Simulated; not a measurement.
Si2Ni (fluorite or antifluorite type, space group No. 225) at seven volumes, DFT-LDA with PAW potentials, scaled uniformly. One row is withheld.

```csv
V (Å³/atom),P (GPa)
11.599,19.77
11.982,12.05
12.364,5.49
12.746,0.00
13.129,-4.52
13.511,?
13.894,-11.64
```

Problem. Fit the shown pressures and predict the withheld one.

Solution. P = (3/2)B₀(x^(7/2) − x^(5/2))[1 + (3/4)(B′ − 4)(x − 1)] with x = (V₀/V)^(2/3). Least squares on the six rows gives V₀ = 12.749 Å³/atom, B₀ = 166 GPa, B′ = 4.83. At V = 13.511, x = 0.9620 and P = -8.38 GPa. The run itself gave -8.39 GPa.

Space group Fm-3m (fluorite or antifluorite type). The LDA relaxation kept the symmetry of its start; of distortions, only those at the zone centre were tested. The run is not spin-polarised.

Potentials: the earlier of the program's two PAW sets. The files were generated under PBE; for other functionals the program regenerates the frozen cores, and for LDA and PBEsol the local potential too.
